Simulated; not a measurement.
## Polymorphs of SnAs2Se

These are results of DFT PBE, scalar-relativistic, plane waves, PAW, not measurements. Settings: cutoff 420 eV, Γ-centred meshes spaced at most about 0.3 Å⁻¹, and about 0.25 Å⁻¹ or finer for metals (2π included), Gaussian smearing. No spin polarisation.

The zero of energy is the elements' standard structures at the same level; no fitted shifts are applied. The references include grey tin.

These are static total energies at zero pressure. Only the structures computed here compete, so a lower one can exist. Kohn–Sham gaps at this level usually fall short of measured ones. The reference forms of As and Se are held partly by dispersion forces, which this level lacks.

Invented guesses were relaxed alike, and ends that match in structure were merged. ΔE counts from the first row. Coordination counts As or Sn atoms around Se (for each partner element, those within 1.25 times its shortest distance or 1.15 times the sum of covalent radii, where it is the nearest in units of that sum or under 1.3; a plus sign parts groups by distance over the sum of covalent radii; the shortest distance is added where it exceeds 1.18 times the sum of covalent radii; a slash parts the counts of unlike sites). The ends were matched against large subsets of the Crystallography Open Database and the Materials Project, so a missing match doesn't prove that a structure is unreported.

```tsv
#	reached from	type and space group	atoms	Å³/atom	coordination	ΔE (meV/atom)	gap on mesh (eV)	in databases
1	a relaxed cell, shaken at random and relaxed again	P1 (No. 1)	8	28.3	Se 3+1/3+2	0	0.12	no match
2	Cr2GaC type (P6_3/mmc)	P6_3/mmc (No. 194)	8	23.3	Se 6 from 2.8 Å	150	0.00	no match
3	BiSbPt2 type (P-6m2)	P-6m2 (No. 187)	4	23.6	Se 6 from 2.9 Å	195	0.00	no match
4	a relaxed cell, shaken at random and relaxed again	P4/mmm (No. 123)	4	23.3	Se 2	221	0.00	no match
5	random cell	P6/mmm (No. 191)	4	22.8	Se 2	347	0.00	no match
6	random cell	Fd-3m (No. 227)	8	43.9	Se 4	1351	0.00	no match
```

The lowest: Space group P1 (No. 1), triclinic, a = 6.111 Å, b = 6.195 Å, c = 6.472 Å, α = 99.8°, β = 109.3°, γ = 92.7°. Sn on its first site is surrounded by 2 As at 2.77–2.86 Å and 1 Se at 2.88 Å; around Sn on its second site lie 1 As at 2.78 Å, 2 Se at 2.85–3.00 Å and 1 As at 3.08 Å; As on its first site has 2 As at 2.47–2.48 Å and 1 Se at 2.53 Å; around As on its second site lie 2 As at 2.48 Å and 1 Sn at 2.78 Å; Se on its first site has 2 As at 2.48–2.53 Å, 1 Sn at 3.00 Å, 1 As at 3.21 Å, 2 Sn at 3.55–3.66 Å and 1 As at 3.64 Å; 3 more sites not described. Its energy over the elements is −0.038 eV/atom. It lies below the elements, which doesn't yet make it stable against other compounds or structures. An observed structure of this formula, if there is one, may be missing.

```
Sn As Se
1.0
     6.11069    0.00000    0.00000
    -0.28642    6.18809    0.00000
    -2.14206   -1.20319    5.98771
Sn As Se
2 4 2
Direct
  0.93324 0.33067 0.60369
  0.86666 0.88466 0.13530
  0.43198 0.72762 0.61277
  0.27836 0.69036 0.20038
  0.41525 0.33786 0.65091
  0.05273 0.32097 0.05442
  0.65551 0.41759 0.05394
  0.86628 0.79028 0.68858
```

The second: Space group P6_3/mmc (No. 194), hexagonal, a = 3.970 Å, c = 13.637 Å. Sn has 6 As at 2.87 Å; As has 3 Se at 2.84 Å and 3 Sn at 2.87 Å; around Se lie 6 As at 2.84 Å. Counting As or Sn atoms around Se, the first has Se 3+1/3+2 and the second has Se 6 from 2.8 Å. The first holds As–As units of three or more atoms (shortest 2.47 Å); in the second the shortest As–As distance is 3.47 Å. Shaken at random and relaxed again, row 5 falls into row 4, 127 meV/atom lower, so it is a saddle point or a shallow minimum. Shaken at random and relaxed again, row 6 falls into row 1, 1.35 eV/atom lower, so it is a saddle point or a shallow minimum. Cells without such a test can be saddle points.

Space group P6_3/mmc (No. 194). a = 3.970 Å, b = 3.970 Å, c = 13.637 Å, α = 90.00°, β = 90.00°, γ = 120.00°
| atom | site | symmetry | x | y | z |
| --- | --- | --- | --- | --- | --- |
| Sn | 2d | -6m2 | 0.3333 | 0.6667 | 0.7500 |
| As | 4f | 3m. | 0.3333 | 0.6667 | 0.1229 |
| Se | 2a | -3m. | 0.0000 | 0.0000 | 0.5000 |

Some candidate types were left out of the draw beforehand, so a known form may be missing.
